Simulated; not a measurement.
## Cs3WF6: settings compared

Launch command:

```bash
dft run input.yaml --threads 1 --pin off --max-ram 2560MiB --backend cpu --events-out ev --progress --plain --runs-dir out
```

Input:

```yaml
crystal:
  lattice:
    - [0.0, 4.678405, 4.678405]
    - [4.678405, 0.0, 4.678405]
    - [4.678405, 4.678405, 0.0]
  atoms:
    - { symbol: W, position: [0.0, 0.0, 0.0] }
    - { symbol: Cs, position: [0.25, 0.25, 0.25] }
    - { symbol: Cs, position: [0.75, 0.75, 0.75] }
    - { symbol: Cs, position: [0.5, 0.5, 0.5] }
    - { symbol: F, position: [0.7971, 0.2029, 0.2029] }
    - { symbol: F, position: [0.2029, 0.7971, 0.2029] }
    - { symbol: F, position: [0.2029, 0.7971, 0.7971] }
    - { symbol: F, position: [0.7971, 0.2029, 0.7971] }
    - { symbol: F, position: [0.2029, 0.2029, 0.7971] }
    - { symbol: F, position: [0.7971, 0.7971, 0.2029] }
  symmetry: { tolerance: 0.0003 }
kpoints:
  mp_grid: { grid: [4, 4, 4], shift: [0, 0, 0] }
magnetization:
  spin_polarized: false
scf:
  occupations: { method: methfessel_paxton, width: 0.116 }
hamiltonian:
  pseudopotentials: { kind: paw }
  xc: pbe
basis:
  ecutwfc: 420
output:
  forces: true
  stress: true
  eigenvalues: true
  write_density: true
  write_potential: true
  elf: true
  volumetric_format: npy
```

Origin of the cell: a known structure type with other elements, at an estimated volume, so it need not be a known compound.

Output of this run (shortened):

```
Pseudopotentials: kind: paw
Pseudopotential: W, paw, valence charge 14, recommended cutoff 420 eV (normal), W.paw
Pseudopotential: Cs, paw, valence charge 9, recommended cutoff 420 eV (normal), Cs.paw
Pseudopotential: F, paw, valence charge 7, recommended cutoff 420 eV (normal), F.paw
Functional definition: PBE
  exchange = pbe_x(kappa = kappa, mu = beta*pi^2/3)
  correlation = pbe_c(beta = beta)
Crystal: 10 atoms, lattice volume = 204.797 Å³
Basis set: ecut = 420 eV, 4015 PW (Γ), exchange–correlation on 90×90×90 points (8 copies of the dense FFT grid, shifted against one another)
Bands: 52, of which v1, the nominal top of the filled ones, is band 42 counted from 1 (41 counted from 0)
Symmetry: 48 space group operations
Space group: Fm-3m (ITA 225), of the structure as read, at distance tolerance 1.8e-3 Å
[… 7 lines left out …]
Initial density: superposition of atomic densities (neutral atoms: chi_scale 0, normalization atom), corrected by the library's trained network
Functional: x = pbe(κ = 0.804, μ = 0.219515), c = pbe(β = 0.066725)
SCF iter   1: F=—  HF=-32252.151520 eV  Δρ=3.02e-3  dr2=5.06e-2
SCF iter   2: F=—  HF=-32252.157198 eV  S|Δr|=    0.00e0  Δρ=1.79e-3  dr2=8.37e-3
SCF iter   3: F=—  HF=-32252.156615 eV  S|Δr|=    0.00e0  Δρ=1.25e-3  dr2=6.07e-3
SCF iter   4: F=—  HF=-32252.156216 eV  S|Δr|=    0.00e0  Δρ=9.94e-4  dr2=3.50e-3
SCF iter   5: F=—  HF=-32252.155888 eV  S|Δr|=    0.00e0  Δρ=6.23e-4  dr2=1.62e-3  defer=1
SCF iter   6: F=—  HF=-32252.155698 eV  S|Δr|=    0.00e0  Δρ=1.51e-4  dr2=5.04e-5
SCF iter   7: F=—  HF=-32252.155783 eV  S|Δr|=    0.00e0  Δρ=3.80e-5  dr2=6.17e-6  defer=1
SCF iter   8: F=—  HF=-32252.155782 eV  S|Δr|=    0.00e0  Δρ=8.07e-6  dr2=3.22e-7  defer=1
SCF iter   9: F=-32252.155782 eV  HF=-32252.155782 eV  S|Δr|=    0.00e0  Δρ=1.85e-6  dr2=1.60e-8
SCF 1 converged in 9 iterations: F = -32252.155782 eV  dr2 = 1.60e-8
SCF converged after 9 iterations
Stability not checked: this state was not tested for a lower state beside it, because cold or Methfessel-Paxton smearing, or corrected tetrahedra, fill the levels in a way that the test cannot read (fill_not_monotonic; […]
Free energy (F): -32252.155782 eV
Harris-Foulkes:  -32252.155782 eV  (|F-HF|=1.19e-8)
Internal energy: -32252.141773 eV  (E = F + TS)
E sigma→0 (E₀):  -32252.152280 eV
Entropy (-TS):   -0.014010 eV (-1.401 meV/atom)
Fermi energy:    10.365861 eV
--- Per-component energies (eV) ---
  E_band       = -532.215262
  E_kinetic    = 2139.143915
  E_local      = -7150.610943  (includes V_loc(G=0)·N_el)
  E_nonlocal   = 536.224992
  E_hartree    = 2884.349962
  E_xc         = -1274.065709
  E_vxc        = -1238.939954  (∫ρ·V_xc dr)
  E_paw        = -24968.769153  (= ΣΔE_a)
  E_vpaw       = -586.755378  (= ΣTr[D̂ρ^β])
  E_aug_tail   = 0.012258  (compensation charges beyond the density's cutoff)
  E_ewald      = -4418.427096
  E_smearing   = -0.014010  (= −TS)
  Σ components = -32252.155782   (vs F -32252.155782, Δ=0.00e0)
--- Forces (eV/Å), atoms counted from 1 ---
  atom   1  W      0.000000    -0.000000    -0.000000
  atom   2  Cs    -0.000000     0.000000     0.000000
[… 3 lines left out …]
  atom   6  F      0.000000     3.260021     0.000000
  atom   7  F     -3.260021     0.000000     0.000000
  atom   8  F      0.000000    -3.260021     0.000000
  atom   9  F      0.000000    -0.000000     3.260021
  atom  10  F      0.000000     0.000000    -3.260021
  max |Σ_I F_I| component: 3.55e-15 eV/Å
--- Stress (GPa, compression-positive) ---
       12.679712      -0.000000      -0.000000
        0.000000      12.679712       0.000000
        0.000000      -0.000000      12.679712
  P = ⅓ Tr σ = 12.6797 GPa (126.797 kbar)
```

The same input was run again with these changes:

1. `total_charge` default → 1; `scf.convergence.dr2_threshold` default → 0.0001
2. `scf.initial_density.chi_scale` default → 0.0
3. `hamiltonian.hubbard` default → { sites: [{ species: W, l: d, u_eff: 1.0 }], double_counting: fll }
4. `crystal.lattice` scaled; `scf.max_iter` default → 60

```csv
run,end,SCF iterations,P (GPa),max force component (eV/Å),moment (μB),ΔE(σ→0) (meV/atom)
base,converged,9,12.68,3.260,–,0
1,converged,8,–,2.097,–,–
2,converged,11,12.68,3.260,–,0.00
3,converged,11,12.80,3.318,–,–
4,converged,38,-1.26,0.719,–,–
```

Energies are compared only where functional, datasets, charge and starting cell are the same.

Not properties of the system: run 1 (too coarse or loose: `scf.convergence.dr2_threshold` = 0.0001), run 4 (a lattice typed in bohr).

Caveats of the base run: no moments, though an odd count or open d shells may carry them; no spin-orbit coupling, though heavy elements are present.

Run 1: charged cell with a uniform background, whose pressure depends on convention; the SCF threshold is loose for forces.

The base run ran for 4.2 s on 1 thread of Intel(R) Xeon(R) 6975P-C (Granite Rapids), with other jobs on the host, peak memory 0.53 GiB, from the program's own first density.
